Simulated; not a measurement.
According to DFT-PBEsol with PAW potentials, Be$_{12}$W in the tetragonal phase (I4/mmm; Be on 8i, Be on 8f, Be on 8j, W on 2a) relaxes to a = 7.172 Å, c = 4.182 Å. Against the elements it lies at -9.6 kJ/mol-atom, with no fitted shifts.

Electronic character: metallic (no gap). Gap from PBEsol with spin–orbit coupling: none (metallic).

The bulk modulus is 148 GPa. The relaxed-ion elastic constants in GPa are C11 = 407, C12 = -3.1, C13 = 44.3, C33 = 347, C44 = 160, C66 = 137. The elastic constants imply a Debye temperature near 964 K. The highest mode at Γ lies at 851 cm⁻¹.

The workflow started from a Materials Project entry (that database holds measured and hypothetical structures alike); the Crystallography Open Database copy checked does not list it. Its standing as an ambient phase is unchecked. Symmetry was held in the PBEsol relaxation; of distortions, only those at the zone centre were tested. The run is not spin-polarised. As this level gives no gap, shear constants depend on the k-mesh and smearing (Fermi–Dirac, 0.1 eV here). As this level gives no gap, phonon frequencies hold no LO–TO term and depend on the k-mesh and smearing (Fermi–Dirac, 0.1 eV here). Axis ratios of metals converge slowly with the k-mesh, so a and c are less sure than the volume. The references are the lowest solids computed at this level, not always the standard phases. Scalar-relativistic: spin–orbit coupling is off unless named, which matters more the heavier the elements.

Potentials: the later of the program's two PAW sets.
